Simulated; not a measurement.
SnTe (rock salt) was relaxed and computed twice (plane waves, PAW), once with PBE and once with r²SCAN.

```tsv
	run 1	run 2
cell	a = b = c = 6.4095 Å, α = β = γ = 90.00°	a = 6.376 Å, b = 6.376 Å, c = 6.376 Å, α = 90.00°, β = 90.00°, γ = 90.00°
gap (eV)	0.05	0.14
ΔH_f (eV/atom)	-0.29	-0.26
```

**Question.** Which run used which functional?

**Answer.** Run 1 is PBE, run 2 is r²SCAN.

All cells were relaxed under the symmetry of their starts (and spin orders); stability against distortions was not tested throughout. Spin–orbit coupling is left out wherever it is not named.

Potentials: the earlier of the program's two PAW sets.

The program is a plane-wave DFT code.

Formation energies count from the lowest solids of the elements computed at the same level, not from gases.
